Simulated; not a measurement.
**Two inputs for CsPbBr3 with Li replacing Cs**

This input was run with an electronic-structure code:

```yaml
crystal:
  lattice:
    - [-5.87, 5.87, 5.87]
    - [5.87, -5.87, 5.87]
    - [5.87, 5.87, -5.87]
  atoms:
    - { symbol: Li, position: [0.0, 0.0, 0.0] }
    - { symbol: Cs, position: [0.5, 0.5, 0.0] }
    - { symbol: Cs, position: [0.5, 0.0, 0.5] }
    - { symbol: Cs, position: [0.0, 0.5, 0.5] }
    - { symbol: Pb, position: [0.5, 0.5, 0.5] }
    - { symbol: Pb, position: [0.0, 0.0, 0.5] }
    - { symbol: Pb, position: [0.0, 0.5, 0.0] }
    - { symbol: Pb, position: [0.5, 0.0, 0.0] }
    - { symbol: Br, position: [0.5, 0.25, 0.25] }
    - { symbol: Br, position: [0.0, 0.75, 0.25] }
    - { symbol: Br, position: [0.0, 0.25, 0.75] }
    - { symbol: Br, position: [0.5, 0.75, 0.75] }
    - { symbol: Br, position: [0.25, 0.5, 0.25] }
    - { symbol: Br, position: [0.75, 0.0, 0.25] }
    - { symbol: Br, position: [0.75, 0.5, 0.75] }
    - { symbol: Br, position: [0.25, 0.0, 0.75] }
    - { symbol: Br, position: [0.25, 0.25, 0.5] }
    - { symbol: Br, position: [0.75, 0.75, 0.5] }
    - { symbol: Br, position: [0.75, 0.25, 0.0] }
    - { symbol: Br, position: [0.25, 0.75, 0.0] }
kpoints:
  mp_grid: { grid: [2, 2, 2] }
scf:
  occupations: { method: fermi_dirac, width: 0.01 }
  eigensolver: { kind: davidson }
hamiltonian:
  xc: lda
  pseudopotentials: { kind: paw }
output:
  forces: true
  stress: true
  populations: true
  efg:
    quadrupole_moments_barn: { Li: -0.0401, Cs: -0.00343, Br: 0.2579 }
    contact_densities: true
basis:
  precision: f64
  ecutwfc: "400 eV"
```

It converged. Of its output the block on the nuclei alone is shown, without the SCF iterations, energies, forces and stress (one atom of each set):

```
--- PAW observables at the nuclei: V_zz in 10²¹ V/m², potentials from the cell's mean, atoms counted from 1 ---
  atom   1  Li V_zz =    -0.000000   η = 0.0000   by run symmetry: forbidden   C_q = +0.0000 MHz
            electrostatic potential = -161.099418 V   contact ρ = 91.016126 e/Å³
  atom   2  Cs V_zz =    -0.063522   η = 0.0000   by run symmetry: allowed   C_q = +0.0053 MHz
            electrostatic potential = -9372.149391 V   contact ρ = 1893236.721450 e/Å³
  atom   5  Pb V_zz =    +0.128873   η = 0.0000   by run symmetry: allowed
            electrostatic potential = -17472.134950 V   contact ρ = 16469389.469911 e/Å³
  atom   9  Br V_zz =   +19.374927   η = 0.0448   by run symmetry: allowed   C_q = +120.8219 MHz
            electrostatic potential = -4906.034067 V   contact ρ = 291866.145826 e/Å³
```

Problem. Can these gradients be trusted, and how do they compare with a run on standard settings?

Solution. Not as converged values. Against the standard input the change is `scf.eigensolver.kind`: not typed → davidson; `basis.precision`: not typed → f64; `hamiltonian.xc`: pbe → lda; `basis.ecutwfc`: not typed → 400 eV. A site carries the number of its first atom; V_zz in 10²¹ V/m².

```tsv
site	atom	V_zz standard	η standard	V_zz here	η here
Li	1	0.00	–	0.00	–
Cs	2	-0.10	0.00	-0.064	0.00
Pb	5	0.16	0.00	0.13	0.00
Br	9	19.07	0.06	19.37	0.04
```

The largest change of V_zz is on Br, from 19.07 to 19.37. In per cent, |V_zz| changes by +2 on Br (all sites that start above 0.5). SCF iterations: 7 and 7. New warnings: cutoff below recommended. In the changed run the cutoff of 400 eV lies below the one recommended for these PAW files, so its values aren't converged ones.

On the reference run: The defect repeats with the cell of 20 atoms, so it feels its images: sites between two images don't show the values beside a lone defect, and zeros or small values of η there can come from the images' arrangement. Br carries a gradient in the pure host already, so the values there aren't the defect's effect alone. This high-symmetry form of CsPbBr3 is unstable when cold, to tilts of the octahedra. The symmetry of the cell holds that distortion back, wholly or in part, and it would change the field gradients, the more the larger the distortion. Spin–orbit coupling is left out, which by the program's warning shifts gradients at and beside heavy atoms such as Pb by some per cent, and by up to a factor of two. The neighbours have not yet relaxed around the defect (largest force 0.051 eV/Å), so a real crystal will differ.

Cost: of two timed runs behind this (inputs of 20 atoms), the shorter took 37 s of wall time and the longer 44 s, on one thread of Arm Neoverse V1. Launch command: `dft run input.yaml --threads 1 --pin off --max-ram 2560MiB --backend cpu --events-out ev --progress --plain --runs-dir out`. The machines were shared, and the program was a development build.
